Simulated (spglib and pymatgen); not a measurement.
**La3Tl structure problem**

Space group Pm-3m (No. 221); a = b = c = 5.0904 Å, α = β = γ = 90.00°

| atom | site | symmetry | x | y | z |
|---|---|---|---|---|---|
| La | 3c | 4/mm.m | 0.0000 | 0.5000 | 0.5000 |
| Tl | 1a | m-3m | 0.0000 | 0.0000 | 0.0000 |

Problem. Compute the powder pattern for Cu Kα radiation (λ = 1.54184 Å).

Solution. Simulated powder pattern, Cu Kα, λ = 1.54184 Å (kinematic, ideal powder, no thermal factors, no anomalous dispersion; the 30 strongest lines at most, above 1 %, up to 2θ = 90°):

```json
[
 {"2θ (°)": "17.42", "d (Å)": "5.090", "I/Imax (%)": "3.3", "hkl": "(100)"},
 {"2θ (°)": "24.73", "d (Å)": "3.599", "I/Imax (%)": "3.1", "hkl": "(110)"},
 {"2θ (°)": "30.41", "d (Å)": "2.939", "I/Imax (%)": "100", "hkl": "(111)"},
 {"2θ (°)": "35.26", "d (Å)": "2.545", "I/Imax (%)": "51", "hkl": "(200)"},
 {"2θ (°)": "39.59", "d (Å)": "2.277", "I/Imax (%)": "2.0", "hkl": "(210)"},
 {"2θ (°)": "43.55", "d (Å)": "2.078", "I/Imax (%)": "1.6", "hkl": "(211)"},
 {"2θ (°)": "50.73", "d (Å)": "1.800", "I/Imax (%)": "36", "hkl": "(220)"},
 {"2θ (°)": "54.04", "d (Å)": "1.697", "I/Imax (%)": "1.1", "hkl": "(221)+(300)"},
 {"2θ (°)": "60.30", "d (Å)": "1.535", "I/Imax (%)": "43", "hkl": "(311)"},
 {"2θ (°)": "63.29", "d (Å)": "1.469", "I/Imax (%)": "12", "hkl": "(222)"},
 {"2θ (°)": "74.57", "d (Å)": "1.273", "I/Imax (%)": "5.8", "hkl": "(400)"},
 {"2θ (°)": "82.62", "d (Å)": "1.168", "I/Imax (%)": "18", "hkl": "(331)"},
 {"2θ (°)": "85.26", "d (Å)": "1.138", "I/Imax (%)": "17", "hkl": "(420)"}
]
```

Structure: Materials Project mp-371, relaxed with DFT. Worked out with spglib and pymatgen to 0.01 Å.
